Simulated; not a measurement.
RbCl (rock salt, Fm-3m) at seven volumes, DFT-r²SCAN with PAW potentials, scaled uniformly. One row is withheld.

```tsv
V (Å³/atom)	P (GPa)	gap on the k-mesh (eV)
32.918	2.01	5.87
34.004	?	?
35.089	0.55	5.65
36.174	0.00	5.55
37.259	-0.46	5.46
38.344	-0.84	5.37
39.430	-1.16	5.29
```

Task: Fit the shown pressures and predict the withheld one.

Result: P = (3/2)B₀(x^(7/2) − x^(5/2))[1 + (3/4)(B′ − 4)(x − 1)] with x = (V₀/V)^(2/3). Least squares on the six rows gives V₀ = 36.173 Å³/atom, B₀ = 16.7 GPa, B′ = 5.10. At V = 34.004, x = 1.0421 and P = 1.21 GPa. The run itself gave 1.21 GPa.

Task: Do the same for the gap.

Result: A parabola in y = ln(V/V₀) gives E_g = 5.55 + (-3.2)y + (2)y² eV; at y = -0.0618 that is 5.76 eV. The run gave 5.76 eV.

Symmetry was held in the r²SCAN relaxation; phonons on a q-mesh show no instability. Scalar-relativistic: spin–orbit coupling is off unless named, which matters more the heavier the elements.

Potentials: the later of the program's two PAW sets.
